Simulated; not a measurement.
Rigid (111) slab of LaTe, space group Fm-3m (No. 225):

```xyz
4
Lattice="4.5869 0.0000 0.0000 -2.2934 3.9723 0.0000 0.0000 0.0000 22.6177" Properties=species:S:1:pos:R:3 pbc="T T T"
La    0.0000    2.6482    8.5000
Te    2.2934    1.3241   10.3726
La    0.0000    0.0000   12.4682
Te    0.0000    2.6482   14.1087
```

All numbers below come from DFT PBE, scalar-relativistic, plane waves, PAW. Settings: cutoff 420 eV, Γ-centred mesh 9×9×1 on the computed 5-atom cell, Gaussian smearing of 0.10 eV; no spin polarisation. The cell repeats along c with a dipole correction in the vacuum.

An adatom of S is held over the places (i/4, j/4) of the 1×1 surface cell, counted from the highest atom (Te), and only its height relaxes; one adatom per 18.2 Å².

(1) What is the energy landscape, counted from its lowest point?

The slab is thin and held rigid, with forces of up to 1.0 eV/Å left on its atoms, so relaxing it could reorder the places.

Without spin polarisation weakly bound places lie too high for an open-shell atom.

The grid of places doesn't hold the threefold sites of this hexagonal cell, which may bind more strongly.

Spin-orbit coupling is left out, which matters for the bands of heavy elements. The rocksalt structure is a prototype's; whether LaTe takes it wasn't checked.

Results:

(1) Energies in eV:

```
i   j=0   j=1   j=2   j=3
0  0.90  0.71  0.00  0.71
1  0.71  0.71  0.84  0.84
2  0.00  0.04  0.00  0.84
3  0.71  0.04  0.04  0.71
```

Heights over the highest slab atom in Å:

```csv
i,j=0,j=1,j=2,j=3
0,2.32,1.99,0.92,1.99
1,1.99,1.99,1.20,1.20
2,0.92,1.21,0.92,1.20
3,1.99,1.21,1.21,1.99
```

Wall time of the runs, where recorded: PBE cell relaxation (2 atoms), 16 s; PBE relaxation (6 runs, 4 to 5 atoms), 43 s to 3 min each. They ran on 2 threads of Arm Neoverse V1. Launch command: `dft run input.yaml --threads 2 --pin off --max-ram 5632MiB --backend cpu --events-out ev --progress --plain --runs-dir out`. This isn't a like-for-like benchmark. The hosts were shared, so the times are rough. The program was a development build.
